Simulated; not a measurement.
Nb$_{2}$OTe$_{2}$:
```
Nb2OTe2
1.0
    4.16932     0.00000     0.00000
    0.00000     4.16932     0.00000
    0.00000     0.00000    34.00000
O Nb Te
1 2 2
Direct
  0.00000   0.00000   0.50000
  0.00000   0.50000   0.50000
  0.50000   0.00000   0.50000
  0.50000   0.50000   0.55977
  0.50000   0.50000   0.44023
```
The run is spin-polarised; directions of the spins, atom by atom: 0 ↑ ↓ 0 0.
The layer is periodic in x and y and isolated along z.

Relaxed with r²SCAN+D4.

Question: All from r²SCAN+D4 in a plane-wave PAW code, unless another level is named. Give the electronic character.

Answer: metallic.

Question: Predict the work function.

Answer: 4.71 eV.

Space group P4/mmm (V2Se2O-type). The layer was typed in or built on a layer type; whether it exists free-standing was not checked. The r²SCAN+D4 relaxation kept the symmetry of its start, as lowered by the spin order; whether a distortion lowers the energy is not shown. The final state is antiferromagnetic. A ferromagnetic start lost its moments and ended higher in energy, but the antiferromagnetic state is not a proven ground state. Other orbital occupations within this spin state were not tried. No Hubbard U is applied. Spin–orbit coupling is left out wherever it is not named.

Potentials: the later of the program's two PAW sets.
